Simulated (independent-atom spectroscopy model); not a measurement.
X-ray reflectivity of Ti / Be / La₂O₃ / BN / GaN

Simulated: specular X-ray reflectivity by Parratt recursion with Névot-Croce roughness and Henke factors; no beam divergence or background; θ is the grazing angle of incidence, not 2θ. Photon energy 17479.3 eV; layers from the top.

| layer | density (g/cm³) | thickness (nm) | roughness of its top (nm) |
| --- | --- | --- | --- |
| Ti | 4.24 | 8.34 | 0.57 |
| Be | 1.85 | 1.65 | 0.55 |
| La₂O₃ | 5.85 | 24.6 | 0.42 |
| BN | 1.87 | 3.65 | 0.83 |
| GaN | 6.15 | substrate | 0.92 |

| θ (°) | log₁₀ R |
| --- | --- |
| 0.06 | -0.01 |
| 0.07 | -0.01 |
| 0.08 | -0.01 |
| 0.09 | -0.02 |
| 0.1 | -0.02 |
| 0.11 | -0.03 |
| 0.12 | -0.04 |
| 0.13 | -0.06 |
| 0.14 | -0.15 |
| 0.15 | -0.59 |
| 0.16 | -0.79 |
| 0.17 | -0.68 |
| 0.18 | -1.30 |
| 0.19 | -1.62 |
| 0.2 | -0.89 |
| 0.21 | -0.88 |
| 0.22 | -1.27 |
| 0.23 | -2.75 |
| 0.24 | -1.67 |
| 0.25 | -1.32 |
| 0.26 | -1.39 |
| 0.27 | -1.79 |
| 0.28 | -2.72 |
| 0.29 | -2.62 |
| 0.3 | -2.26 |
| 0.31 | -2.34 |
| 0.32 | -2.52 |
| 0.33 | -2.37 |
| 0.34 | -2.23 |
| 0.35 | -2.32 |
| 0.36 | -2.79 |
| 0.37 | -3.59 |
| 0.38 | -2.68 |
| 0.39 | -2.31 |
| 0.4 | -2.25 |
| 0.41 | -2.40 |
| 0.42 | -2.74 |
| 0.43 | -3.08 |
| 0.44 | -2.94 |
| 0.45 | -2.77 |
| 0.46 | -2.79 |
| 0.47 | -2.99 |
| 0.48 | -3.37 |
| 0.49 | -3.93 |
| 0.5 | -4.36 |
| 0.51 | -4.43 |
| 0.52 | -4.40 |
| 0.53 | -4.16 |
| 0.54 | -3.91 |
| 0.55 | -3.76 |
| 0.56 | -3.66 |
| 0.57 | -3.57 |
| 0.58 | -3.49 |
| 0.59 | -3.45 |
| 0.6 | -3.48 |
| 0.61 | -3.54 |
| 0.62 | -3.57 |
| 0.63 | -3.54 |
| 0.64 | -3.52 |
| 0.65 | -3.58 |

The reflectivity stays below one half from 0.15° on. Away from its ends the grid shows 9 minima deeper than 0.02 in log₁₀ R, and log₁₀ R is -3.6 at 0.65°.
